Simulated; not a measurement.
A starting guess for NbAlB:

```yaml
crystal:
  lattice:
    - [1.61450, -7.03570, 0.00000]
    - [1.61450, 7.03570, 0.00000]
    - [0.00000, 0.00000, 3.11910]
  atoms:
    - { symbol: Al, position: [0.69871, 0.30129, 0.25000] }
    - { symbol: Al, position: [0.30129, 0.69871, 0.75000] }
    - { symbol: B, position: [0.46636, 0.53364, 0.75000] }
    - { symbol: B, position: [0.53364, 0.46636, 0.25000] }
    - { symbol: Nb, position: [0.08953, 0.91047, 0.75000] }
    - { symbol: Nb, position: [0.91047, 0.08953, 0.25000] }
```

What pressure and largest force component does DFT-r²SCAN with PAW potentials find here?

14.9 GPa and 0.73 eV/Å.

Cell and atoms are relaxed under the start's symmetry. What changes?

The volume grows by 7.0 % and the energy changes by -47 meV/atom; space group Cmcm. Structure at the end of this first relaxation, on a coarse k-mesh:
```yaml
crystal:
  lattice:
    - [1.66293, -7.32114, 0.00000]
    - [1.66293, 7.32114, 0.00000]
    - [0.00000, 0.00000, 3.11289]
  atoms:
    - { symbol: Al, position: [0.70064, 0.29936, 0.25000] }
    - { symbol: Al, position: [0.29936, 0.70064, 0.75000] }
    - { symbol: B, position: [0.46976, 0.53024, 0.75000] }
    - { symbol: B, position: [0.53024, 0.46976, 0.25000] }
    - { symbol: Nb, position: [0.08848, 0.91152, 0.75000] }
    - { symbol: Nb, position: [0.91152, 0.08848, 0.25000] }
```

The start of the workflow was typed in or built on a structure type; neither database checked (COD, Materials Project) lists it. Its standing as an ambient phase is unchecked. The r²SCAN relaxation kept the symmetry of its start; its stability against distortions is not shown here. The run is not spin-polarised.

Potentials: the later of the program's two PAW sets.
